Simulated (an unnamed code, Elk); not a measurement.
LiF: how strain makes field gradients

```xyz
2
Lattice="0.0000 2.0140 2.0140 2.0140 0.0000 2.0140 2.0140 2.0140 0.0000" Properties=species:S:1:pos:R:3 pbc="T T T"
Li    0.0000    0.0000    0.0000
F     2.0140    2.0140    2.0140
```

Atoms are numbered in the order listed.

The cell is COD entry 1010990, as deposited and not checked against the literature; nothing was relaxed.

The calculation used Elk 11.2.3 with local patches, DFT, PBE, all-electron APW+lo, Dirac cores, scalar-relativistic bands.

Numerical set-up: a Γ-centred 10×10×10 k mesh, Fermi–Dirac smearing of 0.0136 eV, R·Kmax = 8 on the mean sphere radius, lmax = 10, no spin polarisation; the unnamed code's LAPW agrees with Elk's plain run of this crystal within 0.15 eV in the gap (where the two part, Elk's levels and gaps are left out).

The strain is applied along the Cartesian axes of the cell as listed (the other components stay zero). Fractional coordinates are held (clamped ions).

The columns are Cartesian components of the electric field gradient at the nuclei, in 10²¹ V/m².


```tsv
εzz	Vzz at F2
-0.0300	-0.09
-0.0100	-0.02
0.0000	0.00
0.0200	0.05
0.0300	0.06
```

Q: Fit the series and give the gradient–strain slopes.

A: Least-squares fits y = p0 + p1 x + p2 x² to the rows give Vzz at F2: p1 = 2.52, p2 = -21. The slopes p1 are in 10²¹ V/m² per unit strain, for clamped ions.

Q: One run, at εzz = -0.0200, is withheld. Predict its row.

A: The fits give -0.05; the run gave -0.05.

Wall time with 2 atoms in the input: unnamed code, 3.6 s, on one thread of Arm Neoverse N1 (where recorded). Time covers all that its run computed. Some hosts were shared, so the times are rough. The unnamed code was a development build.
